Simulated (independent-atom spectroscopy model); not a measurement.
# Sr₈Rh₅: electron backscattering and penetration

Material: Sr₈Rh₅, density 5.277 g/cm³ (from a DFT-relaxed cell). Monte Carlo simulation with 6000 electron tracks, free-atom Dirac elastic cross sections and the Joy-Luo stopping power; no straggling, secondaries or channelling.

Beam tilt 60° from the normal.

```
beam (keV)  backscatter coefficient  mean exit energy / beam energy  depth holding 99 % of tracks (nm)  median deposition depth (nm)  radius holding 90 % of exits (nm)
        15                     0.56                            0.80                               1000                           270                                600
        20                     0.55                            0.80                               1600                           430                                930
        50                     0.56                            0.82                               7500                          2000                               4200
```

Run: 2.0 s of CPU time on 1 thread of Intel(R) Xeon(R) Processor @ 2.60GHz (shared host), peak memory 0.87 GiB.
